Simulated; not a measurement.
Relaxed Bi$_{2}$Se$_{3}$ (Bi2Te3 type, space group R-3m):

```yaml
crystal:
  lattice:
    - [2.04070, 1.17820, 9.22188]
    - [-2.04070, 1.17820, 9.22188]
    - [0.00000, -2.35639, 9.22188]
  atoms:
    - { symbol: Bi, position: [0.40185, 0.40185, 0.40185] }
    - { symbol: Bi, position: [0.59815, 0.59815, 0.59815] }
    - { symbol: Se, position: [0.00000, 0.00000, 0.00000] }
    - { symbol: Se, position: [0.20782, 0.20782, 0.20782] }
    - { symbol: Se, position: [0.79218, 0.79218, 0.79218] }
```

Two-dimensional scan of atom 1 (Bi, nearest neighbour Se at 2.835 Å; its periodic images, 4.08 Å or more away, move with it): u runs along (0.707, 0.707, 0.000), v along (0.000, 0.000, 1.000) (Cartesian). Cell and other atoms are fixed.

Computed with PBEsol-D3(BJ) (plane waves to 420 eV, PAW, scalar-relativistic). k mesh 8×8×8 (Γ-centred), Fermi-Dirac smearing 0.05 eV. Energies are smeared free energies. With partly filled bands, energies and forces of such displacements shift with the k mesh and the smearing. At this level undisplaced Bi2Se3 has a gap of only 0.03 eV, at Γ, less than the smearing width. Bi2Se3 was relaxed with its symmetry unable to fall. Spin-orbit coupling is left out, though Bi is heavy. The last digit holds for this mesh only.

Changes of ΔE (meV/cell) from the point u = 0.000 Å, v = 0.000 Å when one coordinate moves alone (two changes are said to add if the coupling is within 5 % of the smaller one, nearly so within 20 %):

| point | change |
|---|---|
| u = 0.000 Å, v = -0.430 Å | 825.5 |
| u = 0.000 Å, v = -0.287 Å | 374.8 |
| u = 0.000 Å, v = -0.143 Å | 94.6 |
| u = -0.430 Å, v = 0.000 Å | 377.9 |
| u = -0.287 Å, v = 0.000 Å | 154.4 |
| u = -0.143 Å, v = 0.000 Å | 36.0 |
| u = 0.143 Å, v = 0.000 Å | 33.6 |
| u = 0.287 Å, v = 0.000 Å | 135.1 |
| u = 0.430 Å, v = 0.000 Å | 313.2 |
| u = 0.000 Å, v = 0.143 Å | 93.8 |
| u = 0.000 Å, v = 0.287 Å | 368.7 |
| u = 0.000 Å, v = 0.430 Å | 806.6 |

Task: What is the change at u = -0.287 Å, v = 0.287 Å, where both move, and how far is it from the sum?

Result: The sum of the single changes is 154.4 + (368.7) = 523.1; the calculation gives 643.5, so the coupling contributes 120.4 (over 20 % of the smaller single change, not additive).

Task: Do the two effects add at u = -0.430 Å, v = -0.430 Å? Give the computed change.

Result: The sum of the single changes is 377.9 + (825.5) = 1203.4; the calculation gives 1142.5, so the coupling contributes -60.9 (under 20 % of the smaller single change, nearly additive).

Task: What is the change at u = 0.143 Å, v = 0.287 Å, where both move, and how far is it from the sum?

Result: The sum of the single changes is 33.6 + (368.7) = 402.3; the calculation gives 424.5, so the coupling contributes 22.2 (over 20 % of the smaller single change, not additive).

(A displaced cell: forces are minus the slopes of the energy, force constants its curvatures, and phonons follow from these.)
